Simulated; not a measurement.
Mg: cubic, a = 6.8544 Å, b = 6.8544 Å, c = 6.8544 Å, α = 90.00°, β = 90.00°, γ = 90.00°.

Compute d for (0 2 -1) and (2 -1 1) and their interplanar angle.

d(0 2 -1) = 3.065 Å, d(2 -1 1) = 2.798 Å, angle between normals 123.2°; both lie in the zone [1 -2 -4].

Compute d for (1 2 -2) and (-1 -2 3) and their interplanar angle.

d(1 2 -2) = 2.285 Å, d(-1 -2 3) = 1.832 Å, angle between normals 168.5°; both lie in the zone [2 -1 0].

Give the spacings of the planes (-1 1 0) and (131) and the angle between them.

d(-1 1 0) = 4.847 Å, d(131) = 2.067 Å, angle between normals 64.8°; both lie in the zone [1 1 -4].

Relaxed structure: PBE, not spin-polarised, no dispersion term. These elements were put into this structure type; it need not be a real phase. By spglib and pymatgen, symprec 0.01 Å.
